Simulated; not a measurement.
SrO:
```
SrO
1.0
    0.00000     2.57676     2.57676
    2.57676     0.00000     2.57676
    2.57676     2.57676     0.00000
Sr O
1 1
Direct
  0.50000   0.50000   0.50000
  0.00000   0.00000   0.00000
```

Relaxed with HSE06. Special points in fractions of this cell's reciprocal vectors: Γ (0.000, 0.000, 0.000); X (0.500, 0.000, 0.500); U (0.625, 0.250, 0.625); K (0.375, 0.375, 0.750); L (0.500, 0.500, 0.500); W (0.500, 0.250, 0.750).

Question: List the band energies nearest the valence-band maximum at these points for HSE06 (plane waves, PAW).

Answer: In eV from the valence-band maximum; about four levels below and three above (degenerate sets whole), none deeper than 8.9 eV; points with the same levels are listed once.

| k | below | above |
|---|---|---|
| Γ | 0.00 0.00 0.00 | 5.44 7.91 7.91 7.91 |
| X | -0.46 -0.09 -0.09 | 4.79 9.56 12.05 |
| U | -0.97 -0.59 -0.49 | 6.35 9.62 10.54 |
| L | -2.22 -1.16 -1.16 | 8.25 9.91 10.73 10.73 |
| W | -1.17 -0.44 -0.44 | 7.65 7.65 10.43 |

Space group Fm-3m (rock salt). Symmetry was held in the HSE06 relaxation. The hybrid was solved on a coarse mesh, the path and, where they were found, the r²SCAN edge points; its band edges are the extreme levels among these. Spin–orbit coupling is left out wherever it is not named.

Potentials: the earlier of the program's two PAW sets. The files were generated under PBE; for other functionals the program regenerates the frozen cores, and for LDA and PBEsol the local potential too.
